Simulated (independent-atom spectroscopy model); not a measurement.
**X-ray reflectivity of TiN / B₄C / Ir / Nb₂O₅ / Al₂O₃**

Model calculation of the specular X-ray reflectivity by Parratt recursion with Névot-Croce roughness and Henke factors; no beam divergence or background; θ is the grazing angle of incidence, not 2θ. Photon energy 6930.3 eV; layers from the top.

```tsv
layer	density (g/cm³)	thickness (nm)	roughness of its top (nm)
TiN	4.95	1.71	0.51
B₄C	2.36	17.6	0.47
Ir	20.62	5.36	0.66
Nb₂O₅	4.01	3.83	0.52
Al₂O₃	3.95	substrate	0.72
```

```tsv
θ (°)	log₁₀ R
0.09	-0.02
0.13	-0.02
0.17	-0.03
0.21	-0.04
0.25	-0.06
0.29	-0.09
0.33	-0.13
0.37	-0.10
0.41	-0.12
0.45	-0.18
0.49	-0.26
0.53	-0.29
0.57	-0.28
0.61	-0.31
0.65	-0.42
0.69	-0.59
0.73	-0.71
0.77	-0.73
0.81	-0.78
0.85	-0.95
0.89	-1.26
0.93	-1.63
0.97	-1.74
1.01	-1.76
1.05	-1.94
1.09	-2.39
1.13	-3.11
1.17	-3.15
1.21	-3.20
1.25	-4.09
1.29	-3.13
1.33	-2.54
1.37	-2.35
1.41	-2.39
1.45	-2.64
1.49	-2.95
1.53	-2.82
1.57	-2.60
1.61	-2.57
1.65	-2.73
```

The reflectivity stays below one half from 0.61° on. Away from its ends the grid shows 3 minima deeper than 0.02 in log₁₀ R, and log₁₀ R is -2.7 at 1.65°.
